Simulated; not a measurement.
AlN:
Space group P6₃mc (No. 186); a = 3.114 Å, b = 3.114 Å, c = 4.984 Å, α = 90.00°, β = 90.00°, γ = 120.00°

```
atom  site  symmetry       x       y       z
----  ----  --------  ------  ------  ------
Al      2b       3m.  0.6667  0.3333  0.0036
N       2b       3m.  0.3333  0.6667  0.1216
```

Relaxed at zero pressure with DFT-PBEsol with PAW potentials.

Q: The volume is lowered by 3 % and shape and atoms relax at that volume. What pressure results, and how do the axes share the change?

A: 6.5 GPa; a -0.9 %, b -0.9 %, c -1.2 %; the energy rises by 6 meV/atom.

Q: The gap sampled on the k-mesh is 4.09 eV before. And after?

A: 4.35 eV.

Q: Give the new structure.

A: 
Space group P6₃mc (No. 186); a = 3.0846 Å, b = 3.0846 Å, c = 4.9260 Å, α = 90.00°, β = 90.00°, γ = 120.00°

| atom | site | symmetry | x | y | z |
|---|---|---|---|---|---|
| Al | 2b | 3m. | 0.6667 | 0.3333 | 0.0039 |
| N | 2b | 3m. | 0.3333 | 0.6667 | 0.1213 |

The phase is kept; no other phase was compared at this pressure.

Space group P6_3mc (wurtzite). Symmetry was held in the PBEsol relaxation.

Potentials: the later of the program's two PAW sets.
